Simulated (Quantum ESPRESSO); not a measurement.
pw.x input (Quantum ESPRESSO 7.5; PBEsol, PseudoDojo standard norm-conserving files, scalar-relativistic):

```
&CONTROL
  calculation = 'scf'
  pseudo_dir = './pseudo'
  outdir = './out'
  tprnfor = .true.
  tstress = .true.
/
&SYSTEM
  ibrav = 0
  nat = 6
  ntyp = 2
  ecutwfc = 82.0
  ecutrho = 328.0
  occupations = 'smearing'
  smearing = 'fd'
  degauss = 0.002
  nbnd = 36
  assume_isolated = '2D'
/
&ELECTRONS
  conv_thr = 6e-10
/
ATOMIC_SPECIES
S 32.0600 S.upf
Pd 106.4200 Pd.upf
CELL_PARAMETERS angstrom
  5.501290607000   0.000000000000   0.000000000000
  0.000000000000   5.400148633000   0.000000000000
  0.000000000000   0.000000000000  14.200000000000
ATOMIC_POSITIONS crystal
S   0.887803297400   0.394785493100   0.044679405600
S   0.387803297400   0.105214506900   0.044679405600
S   0.112196702600   0.605214506900  -0.044679405600
S   0.612196702600   0.894785493100  -0.044679405600
Pd   0.000000000000   0.000000000000   0.000000000000
Pd   0.500000000000   0.500000000000   0.000000000000
K_POINTS automatic
6 6 1 0 0 0
```

End of the output:

```
     total energy              =    -627.70487217 Ry
     estimated scf accuracy    <       0.00000053 Ry
     total energy              =    -627.70487227 Ry
     estimated scf accuracy    <          2.9E-09 Ry
     total energy              =    -627.70487227 Ry
     estimated scf accuracy    <          8.3E-10 Ry
[...]
     the Fermi energy is    -4.9077 ev
!    total energy              =    -627.70487227 Ry
     estimated scf accuracy    <          9.9E-11 Ry
     smearing contrib. (-TS)   =      -0.00000000 Ry
     internal energy E=F+TS    =    -627.70487227 Ry
     The total energy is F=E-TS. E is the sum of the following terms:
     one-electron contribution =   -2550.73003233 Ry
     hartree contribution      =    1267.56772518 Ry
     xc contribution           =    -107.06527319 Ry
     ewald contribution        =     762.52270807 Ry
     convergence has been achieved in  12 iterations
     Forces acting on atoms (cartesian axes, Ry/au):
     atom    1 type  1   force =    -0.00003641    0.00019817   -0.00038979
     atom    2 type  1   force =    -0.00003641   -0.00019817   -0.00038979
     atom    3 type  1   force =     0.00003641   -0.00019817    0.00038979
     atom    4 type  1   force =     0.00003641    0.00019817    0.00038979
     atom    5 type  2   force =     0.00000000    0.00000000   -0.00000000
     atom    6 type  2   force =     0.00000000    0.00000000    0.00000000
     Total force =     0.000878     Total SCF correction =     0.000010
```
In a gapped system the printed Fermi energy is only some level inside the gap.

Spin-orbit coupling is not included.

Geometry relaxed with PBEsol.
